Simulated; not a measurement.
FeCo (CsCl type), scan of one atom of the cell

Starting cell, FeCo (CsCl type):

```xyz
2
Lattice="2.8387 0.0000 0.0000 0.0000 2.8387 0.0000 0.0000 0.0000 2.8387" Properties=species:S:1:pos:R:3 pbc="T T T"
Fe     0.0000     0.0000     0.0000
Co     1.4193     1.4193     1.4193
```

In each cell atom 2 (Co, nearest neighbour Fe at 2.458 Å; its periodic images, 2.8 Å or more away, move with it) moves by s·(-0.577, -0.577, -0.577) (towards the nearest neighbour), the rest being held.

Computed with r2SCAN (plane waves to 500 eV, PAW, scalar-relativistic). k mesh 13×13×13 (Γ-centred), Fermi-Dirac smearing 0.05 eV. E stands for the smeared free energy. Compression counts positive. With partly filled bands, energies and forces of such displacements shift with the k mesh and the smearing. F∥ is the force on the atom along that direction. On this mesh the relaxed cell isn't quite at rest: it carries a pressure of 0.1 GPa (compression positive) at the zero of the scan. FeCo was relaxed with its symmetry unable to fall. Relaxed FeCo ends ferromagnetic. The magnetic order is the one the run started from; other orders were not tried. The zero of ΔE is the undisplaced structure.

| s (Å) | ΔE (meV/cell) | P (GPa) | moment (μB/cell) | F∥ (eV/Å) |
|---|---|---|---|---|
| -0.490 | 1198 | 21.0 | 4.62 | 5.981 |
| -0.392 | 709 | 12.7 | 4.68 | 4.103 |
| -0.294 | 378 | 6.8 | 4.72 | 2.737 |
| -0.196 | 163 | 3.1 | 4.79 | 1.694 |
| -0.098 | 40 | 0.9 | 4.83 | 0.823 |
| 0.000 | 0 | 0.1 | 4.84 | 0.000 |
| 0.098 | 40 | 0.9 | 4.83 | -0.823 |
| 0.196 | 163 | 3.1 | 4.79 | -1.694 |
| 0.294 | 378 | 6.8 | 4.72 | -2.737 |
| 0.392 | 709 | 12.7 | 4.68 | -4.103 |
| 0.490 | 1198 | 21.0 | 4.62 | -5.981 |

What the scan shows:

The energy at s = 0.490 Å is 1198 meV/cell. The force along the line at s = -0.490 Å is 5.98 eV/Å and the force constant k = d²E/ds² at s = 0 (finite differences) comes out as 8.32 eV/Å². The zone-centre optical wavenumber from k is 281 cm⁻¹. Symmetry of the curve: even: the same for both signs. Shape of the curve: a single well with its minimum at or next to zero displacement. Harmonic estimate at the end of the scan: ½ks² = 998 meV/cell against the computed 1198 meV/cell, so the well is stiffer than harmonic there.

(For displaced atoms, the force is minus the slope of the energy, and its curvature is a force constant, which sets phonon frequencies.)
